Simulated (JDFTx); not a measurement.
An input for a modified build of JDFTx (ScB2(1 0 -1 0), linear PCM (GLSSA13), water, 2 M KF; bohr, hartree) and the course of its log:

```
lattice \
  5.9439634875 0.0000000000 0.0000000000 \
  0.0000000000 6.6809377410 0.0000000000 \
  0.0000000000 0.0000000000 40.4401390670
coords-type Lattice
ion B 0.1688094090 0.5000000000 -0.0824977913 0
ion B 0.6688094090 0.5000000000 -0.0424299840 0
ion B 0.6688094090 0.5000000000 0.0424299840 0
ion B 0.1688094090 0.5000000000 0.0824977913 0
ion Sc 0.6688094090 0.0000000000 -0.1245374718 0
ion Sc 0.1688094090 0.0000000000 0.0000000000 0
ion Sc 0.6688094090 0.0000000000 0.1245374718 0
ion-species pseudo/b_pbe_v1.4.upf
ion-species pseudo/sc_pbe_v1.upf
elec-cutoff 20 100
elec-ex-corr gga-PBE
coulomb-interaction Slab 001
coulomb-truncation-embed 0 0 0
kpoint-folding 8 6 1
elec-smearing Fermi 0.01
elec-n-bands 35
electronic-scf nIterations 100 energyDiffThreshold 1e-08
fluid LinearPCM
pcm-variant GLSSA13
fluid-solvent H2O
fluid-cation K+ 2
fluid-anion F- 2
fluid-minimize nIterations 400 knormThreshold 1e-12
wavefunction read vac.wfns
elec-initial-eigenvals vac.eigenvals
dump-name f0.$VAR
dump End State Ecomponents EigStats BandEigs Forces ElecDensity IonicPositions Fillings Kpoints Dtot FluidDebug BoundCharge FluidDensity
```

```
[one cycle in 5 is shown, and the last three; fluid-solver lines are left out]
	FillingsUpdate:  mu: -0.089646026  nElectrons: 45.000000
SCF: Cycle:  0   F: -152.088767602863328   dF: -1.682e-03   |Residual|: 8.071e-03   |deigs|: 8.697e-04
	FillingsUpdate:  mu: -0.050867024  nElectrons: 45.000000
SCF: Cycle:  5   F: -152.095266259574032   dF: -1.021e-03   |Residual|: 6.656e-03   |deigs|: 1.205e-02
	FillingsUpdate:  mu: -0.054136854  nElectrons: 45.000000
SCF: Cycle: 10   F: -152.092506995916608   dF: -2.577e-03   |Residual|: 1.032e-02   |deigs|: 1.545e-02
	FillingsUpdate:  mu: -0.039411267  nElectrons: 45.000000
SCF: Cycle: 15   F: -152.087686073857867   dF: +3.959e-03   |Residual|: 1.331e-02   |deigs|: 5.794e-03
	FillingsUpdate:  mu: -0.033496605  nElectrons: 45.000000
SCF: Cycle: 20   F: -152.088075053739431   dF: -1.791e-02   |Residual|: 1.288e-02   |deigs|: 7.366e-03
	FillingsUpdate:  mu: -0.038467189  nElectrons: 45.000000
SCF: Cycle: 25   F: -152.097827403182720   dF: -3.151e-03   |Residual|: 4.601e-03   |deigs|: 7.583e-03
	FillingsUpdate:  mu: -0.032157170  nElectrons: 45.000000
SCF: Cycle: 30   F: -152.087297283800723   dF: +1.330e-03   |Residual|: 1.363e-02   |deigs|: 2.556e-03
	FillingsUpdate:  mu: -0.034761913  nElectrons: 45.000000
SCF: Cycle: 35   F: -152.088324204975521   dF: +4.351e-03   |Residual|: 1.606e-02   |deigs|: 4.626e-03
	FillingsUpdate:  mu: -0.042150071  nElectrons: 45.000000
SCF: Cycle: 40   F: -152.084163764611873   dF: -8.311e-03   |Residual|: 1.959e-02   |deigs|: 1.049e-03
	FillingsUpdate:  mu: -0.039420257  nElectrons: 45.000000
SCF: Cycle: 45   F: -152.096497925015740   dF: -4.777e-04   |Residual|: 9.704e-03   |deigs|: 4.290e-04
	FillingsUpdate:  mu: -0.034557746  nElectrons: 45.000000
SCF: Cycle: 50   F: -152.095745789535243   dF: -5.961e-05   |Residual|: 8.798e-03   |deigs|: 1.509e-03
	FillingsUpdate:  mu: -0.033903226  nElectrons: 45.000000
SCF: Cycle: 55   F: -152.095572789659485   dF: +8.200e-04   |Residual|: 8.659e-03   |deigs|: 2.585e-03
	FillingsUpdate:  mu: -0.029156816  nElectrons: 45.000000
SCF: Cycle: 60   F: -152.091657859875255   dF: +1.815e-03   |Residual|: 1.185e-02   |deigs|: 1.907e-03
	FillingsUpdate:  mu: -0.025852568  nElectrons: 45.000000
SCF: Cycle: 65   F: -152.090242272273997   dF: -1.822e-03   |Residual|: 1.194e-02   |deigs|: 1.258e-03
	FillingsUpdate:  mu: -0.021036918  nElectrons: 45.000000
SCF: Cycle: 70   F: -152.075662948486837   dF: +1.140e-02   |Residual|: 1.982e-02   |deigs|: 4.509e-03
	FillingsUpdate:  mu: -0.031577785  nElectrons: 45.000000
SCF: Cycle: 75   F: -152.093494841463269   dF: +3.545e-03   |Residual|: 1.008e-02   |deigs|: 4.158e-03
	FillingsUpdate:  mu: -0.022424460  nElectrons: 45.000000
SCF: Cycle: 80   F: -152.071871262630424   dF: -8.401e-02   |Residual|: 2.126e-02   |deigs|: 1.582e-02
	FillingsUpdate:  mu: -0.042943182  nElectrons: 45.000000
SCF: Cycle: 85   F: -152.097592037929928   dF: -7.830e-05   |Residual|: 8.392e-03   |deigs|: 2.120e-04
	FillingsUpdate:  mu: -0.047533622  nElectrons: 45.000000
SCF: Cycle: 90   F: -152.098540849573908   dF: -2.986e-03   |Residual|: 9.527e-03   |deigs|: 7.781e-03
	FillingsUpdate:  mu: -0.039563262  nElectrons: 45.000000
SCF: Cycle: 95   F: -152.100043509549380   dF: -4.658e-04   |Residual|: 7.562e-03   |deigs|: 2.602e-03
	FillingsUpdate:  mu: -0.035835968  nElectrons: 45.000000
SCF: Cycle: 97   F: -152.096224471123321   dF: +2.984e-03   |Residual|: 1.161e-02   |deigs|: 2.737e-03
	FillingsUpdate:  mu: -0.035797118  nElectrons: 45.000000
SCF: Cycle: 98   F: -152.087899269277983   dF: +8.325e-03   |Residual|: 1.483e-02   |deigs|: 1.067e-03
	FillingsUpdate:  mu: -0.032396755  nElectrons: 45.000000
SCF: Cycle: 99   F: -152.077534912522196   dF: +1.036e-02   |Residual|: 1.791e-02   |deigs|: 3.724e-03
SCF: None of the convergence criteria satisfied after 100 iterations.
IonicMinimize: Iter:   0  F: -152.077534912522196  |grad|_K:  0.000e+00
IonicMinimize: Converged (|grad|_K<1.000000e-04).
```

This run gave no converged result. The electronic loop ended without meeting its threshold, so the last energy, levels and forces aren't results.
